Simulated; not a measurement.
BeS (rock salt), relaxed and computed with several functionals (plane waves, PAW).

| functional | a (Å) | gap (eV) | ΔH_f (eV/atom) | B₀ by P(V) fit (GPa) | electron conductivity mass (mₑ) |
|---|---|---|---|---|---|
| PBEsol | … | … | … | … | … |
| r²SCAN | 4.634 | 1.33 | -0.61 | 111 | 0.37 |
| PBE | 4.629 | 0.97 | -0.51 | 108 | 0.38 |

What belongs in the gaps?


- PBEsol, a (Å): 4.590
- PBEsol, gap (eV): 0.94
- PBEsol, ΔH_f (eV/atom): -0.61
- PBEsol, B₀ by P(V) fit (GPa): 114
- PBEsol, electron conductivity mass (mₑ): 0.38

Typed or built starts, not in the databases checked: BeS, rock salt. Unstable at this level: BeS, rock salt with PBEsol. All cells were relaxed under the symmetry of their starts (and spin orders); stability against distortions was not tested throughout.

Potentials: the later of the program's two PAW sets.

The program is a plane-wave DFT code.

Formation energies count from the lowest solids of the elements computed at the same level, not from gases.
